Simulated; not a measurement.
InAg2:
```yaml
crystal:
  lattice:
    - [0.00000, 3.97037, 3.97037]
    - [3.97037, 0.00000, 3.97037]
    - [3.97037, 3.97037, 0.00000]
  atoms:
    - { symbol: Ag, position: [0.62500, 0.62500, 0.62500] }
    - { symbol: Ag, position: [0.12500, 0.62500, 0.62500] }
    - { symbol: Ag, position: [0.62500, 0.12500, 0.62500] }
    - { symbol: Ag, position: [0.62500, 0.62500, 0.12500] }
    - { symbol: In, position: [0.25000, 0.25000, 0.25000] }
    - { symbol: In, position: [0.00000, 0.00000, 0.00000] }
```

Relaxed with PBE. Special points in fractions of this cell's reciprocal vectors: Γ (0.000, 0.000, 0.000); X (0.500, 0.000, 0.500); U (0.625, 0.250, 0.625); K (0.375, 0.375, 0.750); L (0.500, 0.500, 0.500); W (0.500, 0.250, 0.750).

Task: List the band energies nearest the Fermi level at these points for DFT-PBE with PAW potentials.

Result: In eV from the Fermi level; about four levels below and three above (degenerate sets whole), none deeper than 8.9 eV; points with the same levels are listed once.

```csv
k,below,above
Γ,-2.01 -0.05 -0.05 -0.05,0.53 1.36 1.77 1.77 1.77
X,-2.01 -2.01 -1.19 -1.19,4.55 4.55 5.79 5.79
U,-3.31 -3.07 -1.75 -1.01,1.09 2.83 3.16
L,-1.07 -0.42 -0.42 -0.40,1.55 1.55 3.74
W,-3.05 -3.05 -3.04 -3.04,1.26 1.26 1.47 1.47
```

Space group Fd-3m (cubic Laves (MgCu2 type)). A made-up cell: these elements were put on the sites of a structure type; neither database checked (COD, Materials Project) lists it. Whether it is the stable phase at ambient conditions was not checked. The cell was relaxed with PBE under the symmetry of its start; whether a distortion lowers the energy is not shown. No spin polarisation was allowed. Scalar-relativistic: spin–orbit coupling is off unless named, which matters more the heavier the elements.

Potentials: the earlier of the program's two PAW sets.
